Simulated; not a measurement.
Consider the following.

ZnCu:
```xyz
2
Lattice="2.8692 0.0000 0.0000 0.0000 2.8692 0.0000 0.0000 0.0000 2.8692" Properties=species:S:1:pos:R:3 pbc="T T T"
Zn     1.4346     1.4346     1.4346
Cu     0.0000     0.0000     0.0000
```

This is the LDA-relaxed structure.

All from the unnamed program at the LDA level (PAW), unless another level is named. Estimate the highest zone-centre frequency.

218 cm⁻¹.

Give the bulk modulus (Birch–Murnaghan fit).

155 GPa.

Give the elastic constants (relaxed ions, GPa).

C11 = 158, C12 = 153, C44 = 106.

Space group Pm-3m (CsCl type). The cell was relaxed with LDA under the symmetry of its start. The run is not spin-polarised. As this level gives no gap, shear constants depend on the k-mesh and smearing (Fermi–Dirac, 0.1 eV here). As this level gives no gap, phonon frequencies hold no LO–TO term and depend on the k-mesh and smearing (Fermi–Dirac, 0.1 eV here).

Potentials: the earlier of the program's two PAW sets. The files were generated under PBE; for other functionals the program regenerates the frozen cores, and for LDA and PBEsol the local potential too.
